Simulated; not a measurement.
According to the unnamed program at the r²SCAN level (PAW), Ti in the hexagonal phase (P6/mmm; Ti on 1a, Ti on 2d) relaxes to a = 4.569 Å, c = 2.825 Å.

Electronic character: metallic (no gap).

This is a known high-pressure phase of the composition, computed here at zero pressure and temperature. The cell was relaxed with r²SCAN under the symmetry of its start; whether a distortion lowers the energy is not shown. No spin polarisation was allowed. Axis ratios of metals converge slowly with the k-mesh, so a and c are less sure than the volume.

Potentials: the earlier of the program's two PAW sets. The files were generated under PBE; for other functionals the program regenerates the frozen cores, and for LDA and PBEsol the local potential too.
